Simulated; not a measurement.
YbGe$_{2}$ (fluorite, space group No. 225), plane-wave PAW PBE, all energies at zero smearing, with the estimated change up to a 700 eV cutoff added, with one set of potentials and settings (totals compare only within such a set). Cell of 3 atoms (1 Yb, 2 Ge): -22385.288 eV.

```csv
element,reference phase,E (eV/atom)
Yb,"Fm-3m, 1 atoms in the cell",-13795.0278
Ge,"Fd-3m, 2 atoms in the cell",-4294.9847
```

Formation energy per atom, worked out: (-22385.288 − 1×(-13795.0278) − 2×(-4294.9847))/3 = -0.097 eV/atom (-9 kJ per mol of atoms), at 0 K, without zero-point energy or fitted corrections.

A made-up cell: these elements were put on the sites of a structure type; neither database checked (COD, Materials Project) lists it. Its standing as an ambient phase is unchecked. The cell was relaxed with PBE under the symmetry of its start; its stability against distortions is not shown here. The workflow began spin-polarised and lost its moments. The 4f shell is in the valence. No Hubbard U is applied. The references are the lowest solids computed at this level, not always the standard phases. Scalar-relativistic: spin–orbit coupling is off unless named, which matters more the heavier the elements.

Potentials: the later of the program's two PAW sets.
